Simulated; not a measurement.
# Hf: stiffness from a series of strains

```
CELL_PARAMETERS angstrom
0.00000 2.22000 2.22000
2.22000 0.00000 2.22000
2.22000 2.22000 0.00000
ATOMIC_POSITIONS crystal
Hf 0.00000 0.00000 0.00000
```

The cell is COD entry 1534929, as deposited and not checked against the literature; nothing was relaxed.

No spin–orbit coupling, which matters for the heavy atoms here.

Level of theory: DFT, PBEsol, all-electron LAPW, scalar-relativistic.

Numerical set-up: a Γ-centred 16×16×16 k mesh, Fermi–Dirac smearing of 0.03 eV, basis error target 0.25 meV/atom, no spin polarisation.

The strain is applied along the Cartesian axes of the cell as listed (γ is the engineering shear, twice εxy = εyz = εzx). Fractional coordinates are held (clamped ions).

σ is the change of stress from the unstrained cell, whose pressure is -1.60 GPa (positive in compression); in σ tension is positive, so slopes are stress–strain coefficients at that pressure. In a metal the k mesh adds noise.

Only quantities that a quadratic follows smoothly over the whole series are listed; rougher ones are left out.

```csv
γ,σxy (GPa)
-0.0200,-1.18
-0.0100,-0.56
0.0000,0.00
0.0200,1.18
```

**Question.** Fit the series and read off the stiffness at zero strain.

**Answer.** Least-squares fits y = p0 + p1 x + p2 x² to the rows give σxy (GPa): p1 = 58.8, p2 = -27. So C44 (clamped ions) = 59 GPa.

**Question.** One run, at γ = 0.0100, is withheld. Predict its row.

**Answer.** The fits give 0.60; the run gave 0.59.

Time and hardware: 5 timed runs behind this took 14 to 32 s of wall time each (median 29 s), on one thread of Intel Xeon 6975P-C (Granite Rapids). Launch command: `dft run input.yaml --threads 1 --pin off --max-ram 3072MiB --backend cpu --events-out ev --progress --plain --runs-dir out`. The hosts were shared, and the program was a development build.
